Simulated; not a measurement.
# Polymorphs and borrowed structures of YSeF

YSeF was placed in 5 structures, taken from a database of computed structures, borrowed from other compounds or built from prototypes, and relaxed with PBEsol and then r2SCAN+rVV10 in a PAW code, symmetry kept. Energies are static, from a final single point; gaps are the least over its mesh and special points. Computed values for non-magnetic cells; some structures come from databases, others from prototypes and may be hypothetical.

```json
{"start": "AlClO type (No. 59)", "ends in": "Pmmn", "volume (Å³/atom)": "24.62", "energy, r2SCAN+rVV10 (meV/atom)": "517", "gap, r2SCAN+rVV10 (eV)": "2.06", "shaken (PBEsol)": "falls 503 meV"}
{"start": "NaSnP type (No. 186)", "ends in": "P6_3/mmc", "volume (Å³/atom)": "18.09", "energy, r2SCAN+rVV10 (meV/atom)": "3", "gap, r2SCAN+rVV10 (eV)": "2.19", "shaken (PBEsol)": "returns (6 atoms)"}
{"start": "database cell Pnma (12 atoms)", "ends in": "Cmcm", "volume (Å³/atom)": "21.53", "energy, r2SCAN+rVV10 (meV/atom)": "0", "gap, r2SCAN+rVV10 (eV)": "2.77", "shaken (PBEsol)": "not tested"}
{"start": "YOF type (No. 166)", "ends in": "R-3m", "volume (Å³/atom)": "21.59", "energy, r2SCAN+rVV10 (meV/atom)": "214", "gap, r2SCAN+rVV10 (eV)": "3.00", "shaken (PBEsol)": "falls 144 meV"}
{"start": "CrClO type (No. 59)", "ends in": "Pmmn", "volume (Å³/atom)": "24.62", "energy, r2SCAN+rVV10 (meV/atom)": "517", "gap, r2SCAN+rVV10 (eV)": "2.06", "shaken (PBEsol)": "falls 504 meV"}
```
Energies count from the lowest cell; the last column tells what a randomly displaced small cell does when relaxed without symmetry, which tests only the distortions that fit it.

The two lowest cells, from database cell Pnma (12 atoms) and NaSnP type (No. 186), differ by 3 meV an atom, too little for a functional to decide. With PBEsol alone and the shaken cells counted, the lowest of the cells computed is the shaken one from CrClO type (No. 59) (P4/nmm), about 26 meV an atom below the lowest symmetric cell, that from database cell Pnma (12 atoms). Other structures, not tried here, could lie lower.

The start from CrClO type (No. 59) relaxes into the same structure as AlClO type (No. 59). The cells shaken are PBEsol's, whose volumes can differ from those tabled by ten per cent. The falls are PBEsol's, in meV an atom on the shaken cell's own mesh; a cell that falls isn't a minimum, and its place in the table may change once it distorts.

The cells in order of energy (the first three):
- database cell Pnma (12 atoms): Cmcm, 21.53 Å³ an atom. Y has 3 F at 2.27–2.32 Å and 4 Se at 2.81–2.95 Å; Se has 4 Y at 2.81–2.95 Å; F has 3 Y at 2.27–2.32 Å.
- NaSnP type (No. 186): P6_3/mmc, 18.09 Å³ an atom. Y is surrounded by 3 F at 2.29 Å and 6 Se at 3.04 Å; Se is surrounded by 6 Y at 3.04 Å and 6 F at 3.04 Å; F is surrounded by 3 Y at 2.29 Å and 6 Se at 3.04 Å.
- YOF type (No. 166): R-3m, 21.59 Å³ an atom. Around Y lie 1 F at 2.12 Å and 4 Se at 2.78–3.04 Å; around Se lie 4 Y at 2.78–3.04 Å; around F lie 1 Y at 2.12 Å.

The lowest symmetric cell:
```yaml
crystal:
  lattice:
    - [11.32968, 0.00000, 0.00000]
    - [0.00000, 4.07654, 0.00000]
    - [0.00000, 0.00000, 5.59449]
  atoms:
    - { symbol: Y, position: [0.35332, 0.75000, 0.99991] }
    - { symbol: Y, position: [0.85332, 0.75000, 0.50009] }
    - { symbol: Y, position: [0.14668, 0.25000, 0.49991] }
    - { symbol: Y, position: [0.64668, 0.25000, 0.00009] }
    - { symbol: Se, position: [0.33475, 0.75000, 0.49991] }
    - { symbol: Se, position: [0.83475, 0.75000, 0.00009] }
    - { symbol: Se, position: [0.16525, 0.25000, 0.99991] }
    - { symbol: Se, position: [0.66525, 0.25000, 0.50009] }
    - { symbol: F, position: [0.05809, 0.75000, 0.49983] }
    - { symbol: F, position: [0.55809, 0.75000, 0.00017] }
    - { symbol: F, position: [0.94191, 0.25000, 0.50017] }
    - { symbol: F, position: [0.44191, 0.25000, 0.99983] }
```

The runs are scalar-relativistic, without spin-orbit coupling.

Wall time of the runs with 6 to 12 atoms in the input: r2SCAN+rVV10 single point (5 runs), 31 to 63 s each; PBEsol relaxation (9 runs), 53 s to 2.9 min each; r2SCAN+rVV10 relaxation (5 runs), 55 s to 2.6 min each. They ran on 2 to 4 threads of Arm Neoverse V1 or Arm Neoverse V2. Launch command of the longest: `dft run input.yaml --threads 2 --pin off --max-ram 2211MiB --backend cpu --events-out ev --progress --plain --runs-dir out`. This isn't a like-for-like benchmark. The hosts were shared, so the times are rough. The program was a development build.
